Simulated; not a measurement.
Two-dimensional Hf$_{2}$F$_{2}$N, first-principles data

Hf₂F₂N:
```xyz
5
Lattice="3.1029 0.0000 0.0000 -1.5514 2.6872 0.0000 0.0000 0.0000 37.0000" Properties=species:S:1:pos:R:3 pbc="T T F"
F      0.0000     0.0000    15.7259
Hf     1.5514     0.8957    17.1438
N      0.0000     0.0000    18.5000
Hf     0.0000     1.7915    19.8562
F      0.0000     0.0000    21.2741
```
The run is spin-polarised.
The layer is periodic in x and y and isolated along z.

Method: PBE (plane waves, PAW). Lattice and atoms are relaxed at this level; other levels are named.

**Structure**

```json
{
 "In-plane lattice": "a = 3.103 Å",
 "distance_between_the_outermost_nuclei": "5.55 Å"
}
```

**Electronic structure**

```json
{
 "electronic_character": "metallic",
 "work_function": "3.96 eV"
}
```

**Magnetism**

```json
{
  "magnetic_order": "ferromagnetic",
  "net_moment": "0.10 μB per atom"
}
```

Space group P-3m1 (M2XT2 MXene (hcp sites)-type). The layer was typed in or built on a layer type; whether it exists free-standing was not checked. Symmetry was held in the PBE relaxation; whether a distortion lowers the energy is not shown. The final state is ferromagnetic, the only order run, not a proven ground state. No Hubbard U is applied. Scalar-relativistic: spin–orbit coupling is off unless named, which matters more the heavier the elements.

Potentials: the later of the program's two PAW sets.
